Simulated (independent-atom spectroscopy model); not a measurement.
Calculated for a thin film: kinematic factor at the mean atomic weight, Rutherford cross section in the laboratory frame with L'Ecuyer screening, area = atoms × cross section. Energy loss, isotope splitting and nuclear resonances are left out, resolution is ideal, and atoms about as light as the ion give no peak. Conditions: 2 MeV ⁴He ions, scattering angle 160°.

Question: Every element of the compound shows at least one peak. Which elements are present, and in what ratio?

| energy (keV) | relative intensity |
| --- | --- |
| 742 | 32.6 |
| 1049 | 13.1 |
| 1474 | 100.0 |
| 1507 | 59.1 |

In this model the signal per atom, relative to the largest, is 0.0918 for the peak at 742, 0.221 for the peak at 1049, 0.845 for the peak at 1474, 1.00 for the peak at 1507.

Answer: MgMnV₂O₆. Assignments: 742 O, 1049 Mg, 1474 V, 1507 Mn. Intensity over signal per atom gives O 32.6/0.0918 ≈ 350, Mg 13.1/0.221 ≈ 59, V 100.0/0.845 ≈ 120, Mn 59.1/1.00 ≈ 59, in the ratio 6 : 1 : 2 : 1.
